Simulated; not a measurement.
## What DFT gives for AuCICl

```xyz
8
Lattice="4.3432 0.0000 0.0000 2.1716 -7.0397 0.0000 0.0000 0.0000 -6.8668" Properties=species:S:1:pos:R:3 pbc="T T T"
C     2.1716   -1.4576   -1.7167
C     4.3432   -5.5821   -5.1501
I     2.1716   -2.8504   -5.1501
I     4.3432   -4.1893   -1.7167
Au    4.3432   -1.6449   -5.1501
Au    2.1716   -5.3948   -1.7167
Cl    0.0000    0.0000   -3.4334
Cl    0.0000    0.0000    0.0000
```

Single point with r2SCAN, no spin polarisation. Cutoff 500 eV, PAW datasets, 8×8×5 Γ-centred k mesh, gaussian filling (width 0.0546 eV).

Q: What does the stress say?

A: The pressure is 5.8 GPa (compression positive), so with the atoms held at these fractions the cell would first expand; the forces are large, so a full relaxation may end otherwise. The principal stresses 3.7, 5.6, 8.2 GPa differ, so its shape would change too.

Q: Which atom feels the largest force, and which way?

A: The largest is on I4 (and as large on other atoms): 2.49 eV/Å, components (0.00, 2.49, 0.00). It makes 119° with the line to a nearest neighbour, Au6 at 2.48 Å.

Q: Is there a gap?

A: It is a metal, with about 12 states/eV a cell as the mean within 0.25 eV of the Fermi level, mostly C p (78 %).

Q: What do density and ELF say about some of the short contacts?

A: Au–Cl at 2.38 Å: least valence density 0.59 e/Å³ and ELF 0.30 there. I–Au at 2.48 Å: least valence density 0.65 e/Å³ and ELF 0.39 there. C–Cl at 3.13 Å: least valence density 0.08 e/Å³ and ELF 0.08 there. These are pseudo-fields; inside the PAW spheres they differ from the all-electron ones.

Q: Is it stable against the elements?

A: 2.14 eV an atom against the elements' usual phases (free molecules for gases, crystals otherwise, with no correction for O₂ or N₂), so at this geometry it isn't bound against them. Relaxing would lower it.

Origin: a known structure type with other elements, at an estimated volume, so it need not be a known compound. Caveats: many states at the Fermi level without spin polarisation, so a magnetic state may lie lower; atoms or cell far from equilibrium.

The run behind this (8 atoms in its input) took 2.1 min of wall time on one thread (processor not recorded). The program was a development build.
